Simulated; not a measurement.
**Ta4H and its competing phases**

Computed with DFT PBE, scalar-relativistic, plane waves, PAW. Settings: cutoff 420 eV, Γ-centred meshes spaced at most about 0.3 Å⁻¹, and about 0.25 Å⁻¹ or finer for metals (2π included), Gaussian smearing. No spin polarisation.

Formation energies are uncorrected and refer to the elements' standard structures at the same level (H₂ as a molecule).

Temperature and zero-point effects are left out. These runs have no spin–orbit coupling, which can matter for Ta. With hydrogen, zero-point motion can shift formation energies by some tens of meV/atom.

The competitors are the elements and 2 reference phases of this chemical system (from databases or known types: Ta2H, TaH2), relaxed at the same level; other known phases may be missing.

The candidate was reached from: Ni4N type (Pm-3m).

```
CELL_PARAMETERS angstrom
4.25069 0.00000 0.00000
0.00000 4.25069 0.00000
0.00000 0.00000 4.25069
ATOMIC_POSITIONS crystal
Ta 0.00000 0.00000 0.00000
Ta 0.50000 0.50000 0.00000
Ta 0.50000 0.00000 0.50000
Ta 0.00000 0.50000 0.50000
H 0.50000 0.50000 0.50000
```

Problem. Into what would it decompose?

Solution. Its formation energy is 0.132 eV/atom. The lowest competing mixture at this composition is this:

```json
{"phase": "Ta", "space group": "-", "source": "element", "share of atoms": "0.4000", "ΔE_f (eV/atom)": "-0.0011"}
{"phase": "Ta2H", "space group": "C222 (No. 21)", "source": "Materials Project", "share of atoms": "0.6000", "ΔE_f (eV/atom)": "-0.158"}
```

The lowest database cell of Ta (-0.0011) lies slightly below the reference, hence the non-zero entry.

The mixture lies at -0.095 eV/atom, and the candidate lies 0.23 eV/atom above it. The candidate matches no cell in the subsets of the Crystallography Open Database and the Materials Project at hand. A phase this far over the hull is unlikely to be made.
